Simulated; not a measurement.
BaInHO2 in space group P4/mmm (No. 123; Ba on 1d, In on 1a, O on 2f, H on 1b), a = b = 4.284 Å, c = 3.881 Å, α = β = γ = 90.00°.

Relaxed with PBEsol.

Task: Give the optical modes at the zone centre with their infrared activity from DFPT, plane-wave PAW PBEsol.

Result: Transverse frequencies, without the LO–TO term; a row sums one degenerate level.

| ω (cm⁻¹) | degeneracy | IR ((D/Å)²/amu) | activity | symmetry |
|---|---|---|---|---|
| 66 | 1 | 17.57 | IR | A2u |
| 103 | 2 | 7.81 | IR | Eu |
| 105 | 1 | 4.16 | IR | A2u |
| 108 | 1 | 0.00 | IR-inactive | B2u |
| 183 | 2 | 14.64 | IR | Eu |
| 421 | 2 | 58.99 | IR | Eu |
| 656 | 2 | 0.56 | IR | Eu |
| 1479 | 1 | 63.94 | IR | A2u |

Task: How high does the top mode go among those that the LO–TO term moves?

Result: 662 cm⁻¹ for q along x, 662 cm⁻¹ for q along y, 1590 cm⁻¹ for q along z.

The start of the workflow was typed in or built on a structure type; neither database checked (COD, Materials Project) lists it. Its standing as an ambient phase is unchecked. Symmetry was held in the PBEsol relaxation. At this level the phase is dynamically unstable (imaginary phonons). Spin–orbit coupling is left out wherever it is not named.

Potentials: the earlier of the program's two PAW sets. The files were generated under PBE; for other functionals the program regenerates the frozen cores, and for LDA and PBEsol the local potential too.
